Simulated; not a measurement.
Theory: DFT PBE, scalar-relativistic, plane waves, PAW. All cells share a 420 eV cutoff and Γ-centred k meshes spaced at most about 0.3 Å⁻¹ (about 0.25 or finer for metals, 2π included). No spin polarisation.

These are static total energies at zero pressure.

Compare these two cells of CaLa, each relaxed at this level.

A.

```yaml
crystal:
  lattice:
    - [4.29472, 0.00000, 0.00000]
    - [0.00000, 4.29472, 0.00000]
    - [0.00000, 0.00000, 4.29472]
  atoms:
    - { symbol: Ca, position: [0.00000, 0.00000, 0.00000] }
    - { symbol: La, position: [0.50000, 0.50000, 0.50000] }
```

B.

```yaml
crystal:
  lattice:
    - [0.00000, 3.48150, 3.48150]
    - [3.48150, 0.00000, 3.48150]
    - [3.48150, 3.48150, 0.00000]
  atoms:
    - { symbol: Ca, position: [0.50000, 0.50000, 0.50000] }
    - { symbol: La, position: [0.00000, 0.00000, 0.00000] }
```

Question: Which is lower in energy, and by how much?

Answer: A is lower, by 0.52 eV/atom. A has the caesium chloride type, space group Pm-3m (No. 221), 39.6 Å³/atom and no gap on its mesh; B has the rock salt type, space group Fm-3m (No. 225), 42.2 Å³/atom and no gap. Counting all near atoms (those within 1.25 times the shortest distance at each site; a plus sign parts nearer from farther groups), A has Ca 8+6, La 8+6 and B has Ca 6, La 6. The denser one is the lower, and pressure would at first widen the difference. Even the lower one lies +0.10 eV/atom against the reference forms of the elements (uncorrected), so neither is stable at this level. In A, around Ca lie 8 La at 3.72 Å and 6 Ca at 4.29 Å; La has 8 Ca at 3.72 Å and 6 La at 4.29 Å. In B, Ca is surrounded by 6 La at 3.48 Å; around La lie 6 Ca at 3.48 Å. Both come from invented guesses. Shaken at random and relaxed again, A came back. Checks on A: no imaginary mode at Γ (other wave vectors untested).

Cells without such a test can be saddle points.
